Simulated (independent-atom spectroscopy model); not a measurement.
Simulated characterisation of CaIr₂

Density 13.143 g/cm³ (from a DFT-relaxed cell); formula mass 424 g/mol; mass fractions Ca 9.4 %, Ir 90.6 %.

**Photoelectron survey.** Simulated without chemical shifts from Dirac-Slater cross sections, dipole angular factors and TPP-2M paths; analyser transmission is flat. The TPP-2M gap parameter is set to 0, which shortens the paths if the solid is an insulator. At this photon energy non-dipole terms are ignored and TPP-2M is extrapolated. Listed are full shells bound by more than 14 eV, with kinetic energy above 150 eV and area above 1 % of the strongest (a doublet is listed only if both partners pass the cuts on binding and kinetic energy, and then whole if its stronger partner passes 1 %); Auger lines and the 2s levels of N, O and F are left out, and shallow levels are bands in real solids.

Conditions: photon energy 9251.7 eV, 45° between source and analyser.

```csv
binding energy (eV),assignment,relative intensity
48.0,Ir 5p3/2,4.8
60.8,Ir 4f7/2,1.7
63.0,Ir 5p1/2,3.0
63.8,Ir 4f5/2,1.4
95.2,Ir 5s,3.0
296.3,Ir 4d5/2,18.9
311.9,Ir 4d3/2,14.2
438.4,Ca 2s,2.9
495.8,Ir 4p3/2,28.4
577.8,Ir 4p1/2,17.1
691.1,Ir 4s,14.5
2040.0,Ir 3d5/2,78.7
2116.0,Ir 3d3/2,58.5
2551.0,Ir 3p3/2,100.0
2909.0,Ir 3p1/2,56.3
3174.0,Ir 3s,40.6
4038.5,Ca 1s,27.0
```

**Core-loss edges.** Simulated for a thin specimen: atoms × partial cross section (first Born approximation, Dirac-Hartree-Slater continuum), single scattering, no white lines or giant resonances. Listed are K, p, d and f edges from 35 to 3200 eV; where a pair is split by more than 0.35 of the window only the lower edge is given, and overlap of windows is ignored.

Conditions: 300 keV beam, collection semi-angle 20 mrad, window 200 eV.

```tsv
edge (eV)	assignment	relative intensity	cross section (b)
48	Ir O2,3	95.7	98600
61	Ir N6,7	100.0	103000
296	Ir N4,5	6.2	6390
346	Ca L2,3	9.0	18600
496	Ir N3	1.5	1580
2040	Ir M5	0.50	511
2551	Ir M3	0.098	101
```

**Photon attenuation.** Mixture-rule values, computed from tabulated elemental coefficients (Elam et al. 2002): photoabsorption, coherent and incoherent scattering.

```csv
hν (keV),μ/ρ (cm²/g),half-value layer (mm),photo (%),coherent (%),incoherent (%)
8.048,186.8,0.00282,97.2,2.8,0.0
15.3,134.4,0.00393,97.9,2.0,0.1
40,11.03,0.0478,92.1,7.0,0.9
100,4.421,0.119,93.6,4.0,2.4
122.1,2.663,0.198,91.4,4.7,3.9
129,2.319,0.227,90.7,4.9,4.4
140.5,1.873,0.282,89.4,5.2,5.4
165,1.259,0.419,86.4,5.8,7.8
356,0.2395,2.20,59.4,7.5,33.1
511,0.1367,3.86,42.7,6.6,50.8
```

**Electron mean free paths.** Computed with TPP-2M (inelastic) and free-atom Dirac partial waves (elastic, transport); the effective attenuation length for overlayers is L = λ(1 − 0.738 ω) with albedo ω = λ/(λ + λ_tr). The TPP-2M gap parameter is set to 0, which shortens the paths if the solid is an insulator. Both formulas are extrapolated above 2 keV.

TPP-2M valence count per formula unit: 20; free-electron plasmon energy 22.7 eV.

| energy (eV) | inelastic λ (nm) | elastic (nm) | transport (nm) | albedo | attenuation length (nm) |
| --- | --- | --- | --- | --- | --- |
| 500 | 0.988 | 0.476 | 2.08 | 0.322 | 0.754 |
| 700 | 1.24 | 0.574 | 2.53 | 0.329 | 0.941 |
| 1200 | 1.84 | 0.761 | 4.00 | 0.315 | 1.41 |
| 1270 | 1.92 | 0.784 | 4.23 | 0.312 | 1.48 |
| 1400 | 2.06 | 0.825 | 4.65 | 0.308 | 1.60 |
| 2000 | 2.72 | 0.998 | 6.82 | 0.285 | 2.15 |
| 3000 | 3.74 | 1.25 | 11.1 | 0.252 | 3.05 |
| 7610 | 8.00 | 2.16 | 39.0 | 0.170 | 6.99 |
